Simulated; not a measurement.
Here is the system:

MgO (rock salt)

Space group Fm-3m (No. 225); a = b = c = 4.254 Å, α = β = γ = 90.00°

| atom | site | symmetry | x | y | z |
|---|---|---|---|---|---|
| Mg | 4b | m-3m | 0.5000 | 0.5000 | 0.5000 |
| O | 4a | m-3m | 0.0000 | 0.0000 | 0.0000 |
(The calculation used a cell of 2 atoms; values per cell refer to that cell.)

Equation-of-state scan: isotropic scaling of the cell above, V₀ being its volume. Symmetry pins the atoms to their sites.

The numbers are results of PBE (plane waves to 420 eV, PAW, scalar-relativistic), not measurements. k mesh 13×13×13 (Γ-centred), Fermi-Dirac smearing 0.05 eV. The energy includes the smearing's −TS. Stress and pressure are positive under compression. MgO was relaxed with its symmetry unable to fall. The relaxation of MgO began in Pnma and ended in this group. The zero of ΔE is the relaxed starting cell.

The scan covers V/V₀ from 0.900 to 1.100 in 11 points.

Q: What is ΔE at V/V₀ = 1.100?

A: 38.1 meV/atom.

Q: What pressure does the cell carry at V/V₀ = 0.900?

A: 19.5 GPa.

Q: What is ΔE at V/V₀ = 0.900?

A: 53.5 meV/atom.

(Under strain, the slope of the energy per volume gives the stress and its curvature an elastic modulus.)
